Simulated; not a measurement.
**B2OsRh3, settings compared**

The command:

```bash
dft run input.yaml --threads 1 --pin off --max-ram 2560MiB --backend cpu --events-out ev --progress --plain --runs-dir out
```

input.yaml:

```yaml
crystal:
  lattice:
    - [2.56032276, 4.43460668, 0.0]
    - [-2.56032276, 4.43460668, 0.0]
    - [0.0, 0.0, 2.89317949]
  atoms:
    - { symbol: Rh, position: [0.5, 0.5, 0.5] }
    - { symbol: Rh, position: [0.5, 0.0, 0.5] }
    - { symbol: Rh, position: [0.0, 0.5, 0.5] }
    - { symbol: B, position: [0.3333, 0.3334, 0.0] }
    - { symbol: B, position: [0.6666, 0.6667, 0.0] }
    - { symbol: Os, position: [0.0, 0.0, 0.0] }
  symmetry: { tolerance: 0.0003 }
kpoints:
  mp_grid: { grid: [4, 4, 6], shift: [0, 0, 0] }
magnetization:
  spin_polarized: false
scf:
  occupations: { method: fermi_dirac }
hamiltonian:
  pseudopotentials: { kind: paw }
  xc: r2scan
basis:
  ecutwfc: 500
output:
  forces: true
  stress: true
  eigenvalues: true
  write_density: true
  write_potential: true
  elf: true
  volumetric_format: npy
relax:
  max_steps: 40
  cell: {}
```

Origin of the cell: a known structure type with other elements, at an estimated volume, so it need not be a known compound.

The smearing width isn't typed, so it takes its default of 0.1 eV.

Output of this run (shortened):

```
Warning: the atoms were moved onto the symmetric positions of the space group found under crystal.symmetry.tolerance 3.0e-4 (fractional; no operation is sought that the atoms, as they stand i […]
Pseudopotentials: kind: paw
Pseudopotential: Rh, paw, valence charge 17, recommended cutoff 500 eV (meta_gga), Rh.paw
Pseudopotential: B, paw, valence charge 3, recommended cutoff 500 eV (meta_gga), B.paw
Pseudopotential: Os, paw, valence charge 16, recommended cutoff 500 eV (meta_gga), Os.paw
Functional definition: r2SCAN
  exchange = r2scan_x(k0 = k0, k1 = k1, a1 = a1)
  correlation = r2scan_c
Crystal: 6 atoms, lattice volume = 65.698 Å³
Basis set: ecut = 500 eV, 1667 PW (Γ), exchange–correlation on 160×160×96 points (64 copies of the dense FFT grid, shifted against one another)
Bands: 44, of which v1, the nominal top of the filled ones, is band 37 counted from 1 (36 counted from 0)
[… 12 lines left out …]
Initial density: superposition of atomic densities (neutral atoms: chi_scale 0, normalization atom), corrected by the library's trained network
Functional: x = r2scan, c = r2scan; τ floored in thin density (d = 2e-4 eV/Å³)
SCF iter   1: F=—  HF=-30954.213529 eV  Δρ=1.62e-2  dr2=1.46e-1  dr2_τ=2.68e-1
SCF iter   2: F=—  HF=-30954.285025 eV  Δρ=8.11e-3  dr2=3.03e-2  dr2_τ=5.95e-3
SCF iter   3: F=—  HF=-30954.284181 eV  Δρ=4.91e-3  dr2=1.77e-2  dr2_τ=3.67e-3
SCF iter   4: F=—  HF=-30954.283496 eV  Δρ=1.35e-3  dr2=9.75e-4  dr2_τ=5.81e-5
SCF iter   5: F=—  HF=-30954.283619 eV  Δρ=4.04e-4  dr2=1.42e-4  dr2_τ=7.74e-6
SCF iter   6: F=—  HF=-30954.283639 eV  Δρ=1.09e-4  dr2=6.54e-6  dr2_τ=7.48e-7
SCF iter   7: F=—  HF=-30954.283644 eV  Δρ=2.41e-5  dr2=4.56e-7  dr2_τ=4.92e-8
SCF iter   8: F=-30954.283644 eV  HF=-30954.283644 eV  Δρ=6.90e-6  dr2=2.25e-8  dr2_τ=1.69e-9
relax step   1: F+E_penalty+E_count = -30954.283644 eV  Δ(F+E_penalty+E_count) = +0.000e0 eV  max|allowed force component| = 7.710e-18 eV/Å  Δτ_max = 0.0000 Å  P = +29.115 GPa  Ω = 65.698 Å³ […]
relax step   2: F+E_penalty+E_count = -30954.865530 eV  Δ(F+E_penalty+E_count) = -5.819e-1 eV  max|allowed force component| = 7.710e-18 eV/Å  Δτ_max = 0.0000 Å  P = -3.277 GPa  Ω = 72.659 Å³ […]
relax step   3: F+E_penalty+E_count = -30954.968440 eV  Δ(F+E_penalty+E_count) = -1.029e-1 eV  max|allowed force component| = 6.168e-18 eV/Å  Δτ_max = 0.0000 Å  P = -2.632 GPa  Ω = 72.694 Å³ […]
relax step   4: F+E_penalty+E_count = -30954.976586 eV  Δ(F+E_penalty+E_count) = -8.146e-3 eV  max|allowed force component| = 0.0 eV/Å  Δτ_max = 0.0000 Å  P = +1.960 GPa  Ω = 72.207 Å³  energ […]
relax step   5: F+E_penalty+E_count = -30955.018835 eV  Δ(F+E_penalty+E_count) = -4.225e-2 eV  max|allowed force component| = 7.710e-18 eV/Å  Δτ_max = 0.0000 Å  P = -0.534 GPa  Ω = 72.373 Å³ […]
relax step   6: F+E_penalty+E_count = -30955.021771 eV  Δ(F+E_penalty+E_count) = -2.935e-3 eV  max|allowed force component| = 5.551e-17 eV/Å  Δτ_max = 0.0000 Å  P = -0.006 GPa  Ω = 72.325 Å³ […]
relax step   7: F+E_penalty+E_count = -30955.021779 eV  Δ(F+E_penalty+E_count) = -7.895e-6 eV  max|allowed force component| = 3.392e-17 eV/Å  Δτ_max = 0.0000 Å  P = -0.000 GPa  Ω = 72.319 Å³ […]
relax step   8: F+E_penalty+E_count = -30955.025939 eV  Δ(F+E_penalty+E_count) = -4.161e-3 eV  max|allowed force component| = 4.009e-17 eV/Å  Δτ_max = 0.0000 Å  P = +0.038 GPa  Ω = 72.319 Å³  stress off target by 5.63e-2 GPa […]
relax step   9: F+E_penalty+E_count = -30955.025939 eV  Δ(F+E_penalty+E_count) = +4.402e-7 eV  max|allowed force component| = 7.710e-18 eV/Å  Δτ_max = 0.0000 Å  P = +0.000 GPa  Ω = 72.332 Å³ […]
relax step  10: F+E_penalty+E_count = -30955.025939 eV  Δ(F+E_penalty+E_count) = -1.827e-7 eV  max|allowed force component| = 7.710e-18 eV/Å  Δτ_max = 0.0000 Å  P = +0.000 GPa  Ω = 72.332 Å³  stress off target by 7.95e-4 GPa […]
SCF 10 converged in 5 iterations: F = -30955.025939 eV  dr2 = 2.03e-11
basis re-selected at this cell: Δ(F+E_penalty+E_count) = -1.827e-7 eV, ΔP = -0.000 GPa vs the last step (what re-selecting the basis moved, of the pressure what is left beyond the Pulay corre […]
SCF converged after 5 iterations
Free energy (F): -30955.025939 eV
Harris-Foulkes:  -30955.025939 eV  (|F-HF|=1.46e-11)
Internal energy: -30954.838705 eV  (E = F + TS)
E sigma→0 (E₀):  -30954.932322 eV
Entropy (-TS):   -0.187234 eV (-31.206 meV/atom)
Fermi energy:    19.687203 eV
--- Per-component energies (eV) ---
  E_band       = -555.628666
  E_kinetic    = 2384.124745
  E_local      = -6488.102619  (includes V_loc(G=0)·N_el)
  E_nonlocal   = 1086.925403
  E_hartree    = 2380.824322
  E_xc         = -965.302645
  E_vxc        = -1339.167333  (∫ρ·V_xc dr)
  E_paw        = -20012.650023  (= ΣΔE_a)
  E_vpaw       = -1047.909293  (= ΣTr[D̂ρ^β])
  E_aug_tail   = 0.001897  (compensation charges beyond the density's cutoff)
  E_vtau       = 86.849802  (kinetic-family band-sum trace: ∫τ·v_τ [+ j·A + Jᵃ·Aᵃ] dr)
  E_ewald      = -9339.128011
  E_core_change = -1.531775  (= ΣΔE_core)
  E_smearing   = -0.187234  (= −TS)
  Σ components = -30955.025939   (vs F -30955.025939, Δ=0.00e0)
--- Forces (eV/Å), atoms counted from 1 ---
  atom   1  Rh    -0.000000     0.000000     0.000000
  atom   2  Rh    -0.000000     0.000000     0.000000
  atom   3  Rh     0.000000     0.000000     0.000000
  atom   4  B      0.000000     0.000000    -0.000000
  atom   5  B      0.000000     0.000000     0.000000
  atom   6  Os     0.000000     0.000000     0.000000
  max |Σ_I F_I| component: 9.25e-18 eV/Å
--- Stress (GPa, compression-positive) ---
        0.000713       0.000000       0.000000
        0.000000       0.000713      -0.000000
        0.000000      -0.000000      -0.000795
  P = ⅓ Tr σ = 0.0002 GPa (0.002 kbar)
--- Relaxed structure (8 steps of the walk, 8 accepted, 2 SCFs on fresh bases) ---
  F+E_penalty+E_count = -30955.025939 eV   max|allowed force component| = 7.710e-18 eV/Å   (the final SCF, on the basis selected at the relaxed cell)
  cell:  # Å, volume = 72.3322 Å³
    - [2.750878, 4.764660, 0.0]
    - [-2.750878, 4.764660, 0.0]
    - [0.0, 0.0, 2.759298]
  atoms:
    - { symbol: Rh, position: [0.500000, 0.500000, 0.500000] }
    - { symbol: Rh, position: [0.500000, -2.775e-17, 0.500000] }
    - { symbol: Rh, position: [-2.775e-17, 0.500000, 0.500000] }
    - { symbol: B, position: [0.333333, 0.333333, 0.0] }
    - { symbol: B, position: [0.666667, 0.666667, 0.0] }
    - { symbol: Os, position: [2.313e-17, 6.511e-18, 0.0] }
```

The same input was run again with these changes:

1. `scf.initial_density.chi_scale` default → 0.1; `scf.mixing.algorithm` default → msr1; `scf.mixing.beta` default → 0.3
2. `basis.xc_grid` default → 4; `accuracy` default → high
3. `scf.eigensolver.kind` default → davidson; `basis.precision` default → f64; `crystal.symmetry` { tolerance: 0.0003 } → { detect: false }; `kpoints.mp_grid.shift` [0, 0, 0] → [0.5, 0.5, 0.5]
4. `magnetization` { spin_polarized: false } → { spin_polarized: true, spin_orbit: true }; `hamiltonian.pseudopotentials` { kind: paw } → { kind: nc }; `scf.max_iter` default → 80; typed moments: none

```tsv
run	end	SCF iterations	volume (Å³/atom)	max force component (eV/Å)	moment (μB)	ΔE(σ→0) (meV/atom)
base	converged	69	12.06	0.000	–	0
1	converged	77	12.06	0.000	–	0.00
2	converged	69	12.06	0.000	–	0.00
3	converged	203	11.80	0.002	–	-361.77
4	input refused	0	–	–	–	–
```

Energies are compared only where functional, datasets, charge and starting cell are the same.

Run 3 relaxed to another structure than the base run, so its differences aren't those of the setting alone.

Caveats of the base run: no dispersion correction, so spacings can come out too large where layers or molecules are weakly bound; no moments, though an odd count or open d shells may carry them; no spin-orbit coupling, though heavy elements are present; the k mesh is coarse if the cell is a metal; the relaxation held the start's symmetry, so the end may be a saddle point.

Run 3: the program displaced the start to leave a saddle point.

The base run took 61 s on 1 thread of Intel(R) Xeon(R) Platinum 8488C (Sapphire Rapids) (shared host), peak memory 0.69 GiB, from the program's own first density.
